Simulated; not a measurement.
**AcO: competing structure types**

All numbers are results of PBEsol, scalar-relativistic (spin polarisation where moments were expected) in a plane-wave PAW code at 600 eV, Gaussian smearing of 0.05 eV, not measurements.

5 relaxed cells of AcO are compared, each from another structure type and at zero pressure. Energies are at 0 K and, with meshes that differ between cells, good to about 5 meV/atom.

Question: Which of these relaxed cells lies lowest?
A. Space group Fm-3m. The conventional cell has a = 5.309 Å, b = 5.309 Å, c = 5.309 Å, α = 90.00°, β = 90.00°, γ = 90.00°. Ac (atom 1) has 6 O at 2.65 Å as nearest neighbours. O (atom 2) has 6 Ac at 2.65 Å as nearest neighbours.
B. Space group P6_3/mmc. The conventional cell has a = 4.342 Å, b = 4.342 Å, c = 5.450 Å, α = 90.00°, β = 90.00°, γ = 120.00°. Ac (atom 1) is surrounded by 5 O at 2.51 to 2.73 Å. Around O (atom 3) lie 5 Ac at 2.51 to 2.73 Å.
C. Space group P-6m2. The conventional cell has a = 3.609 Å, b = 3.609 Å, c = 3.427 Å, α = 90.00°, β = 90.00°, γ = 120.00°. Around Ac (atom 1) lie 6 O at 2.70 Å. O (atom 2) is surrounded by 6 Ac at 2.70 Å.
D. Space group P6_3/mmc. The conventional cell has a = 3.779 Å, b = 3.779 Å, c = 6.201 Å, α = 90.00°, β = 90.00°, γ = 120.00°. Ac (atom 1) has 6 O at 2.68 Å as nearest neighbours. Around O (atom 3) lie 6 Ac at 2.68 Å.
E. Space group P4_2/mmc. Conventional cell: a = 3.968 Å, b = 3.968 Å, c = 6.102 Å, α = 90.00°, β = 90.00°, γ = 90.00°. Ac (atom 1) has 4 O at 2.50 Å as nearest neighbours. O (atom 3) has 4 Ac at 2.50 Å as nearest neighbours.

Answer: E. It is the PtS-type start (final group P4_2/mmc); the next lies 55 meV/atom higher.

| start | final group | ΔE (meV/atom) | V (Å³/atom) | gap (eV) | B0 (GPa) | unlike neighbours of Ac | their mean distance (Å) |
| --- | --- | --- | --- | --- | --- | --- | --- |
| PtS-type | P4_2/mmc | 0 | 24.02 | metal | 82 | 4 | 2.50 |
| CuPt-type | Fm-3m | 55 | 18.70 | metal | 117 | 6 | 2.65 |
| wurtzite | P6_3/mmc | 120 | 22.25 | metal | 93 | 5 | 2.59 |
| antiNiAs | P6_3/mmc | 127 | 19.18 | metal | 108 | 6 | 2.68 |
| WC-type | P-6m2 | 399 | 19.33 | metal | 99 | 6 | 2.70 |

Unlike neighbours are counted within 20 % of the shortest unlike distance from the first Ac site.

The lowest is the PtS-type start (final group P4_2/mmc), 55 meV/atom under the CuPt-type start (final group Fm-3m, that is rocksalt); for scale, kT at 300 K is 26 meV. The bonds lengthen as the coordination of Ac rises (2.50 Å with 4 neighbours, 2.59 Å with 5 neighbours, 2.68 Å with 6 neighbours, a mean of 3 cells), since the same electrons are shared among more bonds, and yet the volume falls (24.0, 22.2, 19.1 Å³/atom), because higher coordination packs the atoms more densely. Some starts (CuPt-type to rocksalt; wurtzite to h-MgO-type) relaxed away from their type, so their rows describe the final cell.

The candidates were built on structure types; other structures may lie lower still. The heavy elements are treated without spin–orbit coupling. All functionals run on datasets generated with PBE.

All runs used the PAW datasets of the set soft_2.

Wall time of the runs with 2 to 4 atoms in the input, where recorded: PBEsol fixed-volume relaxation (20 runs), 4.8 to 29 s each; PBEsol single point (5 runs), 9.5 to 27 s each. They ran on 4 threads of various Arm Neoverse and Intel Xeon processors (where recorded). Launch command of the longest: `dft run input.yaml --threads 4 --pin off --max-ram 4096MiB --backend cpu --events-out ev --progress --plain --runs-dir out`. The times give a sense of scale, and aren't a controlled comparison. Some hosts were shared, so the times are rough. The program was a development build.
